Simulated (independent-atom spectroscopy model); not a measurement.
# Angle-resolved photoemission from 8.2 nm AlN on Si

Simulated: angle-resolved photoelectron peak ratio of a uniform film on a substrate, with effective attenuation lengths from TPP-2M inelastic mean free paths (nominal band gaps) corrected for elastic scattering by the single-scattering albedo, Dirac-Hartree-Slater cross sections, magic-angle geometry in the dipole approximation. Angles are from the surface normal. Film AlN (3.04 g/cm³) on Si (2.33 g/cm³), photon energy 1486.7 eV, peaks N 1s (film) and Si 2s (substrate).

Attenuation lengths: 2.31 nm for the film peak in the film, 2.76 nm for the substrate peak in the film and 2.75 nm in the substrate.

The ratio is R = R∞·[1 − exp(−d/(L_f cos θ))]/exp(−d/(L_s cos θ)), with L_f and L_s the first two lengths and R∞ = 1.410 the ratio of the bulk signals, which holds the third.

| emission angle (°) | film/substrate ratio |
| --- | --- |
| 0 | 26.8 |
| 10 | 28.1 |
| 20 | 32.6 |
| 30 | 43.0 |
| 40 | 67.7 |
| 45 | 93.9 |
| 50 | 143 |
| 55 | 251 |
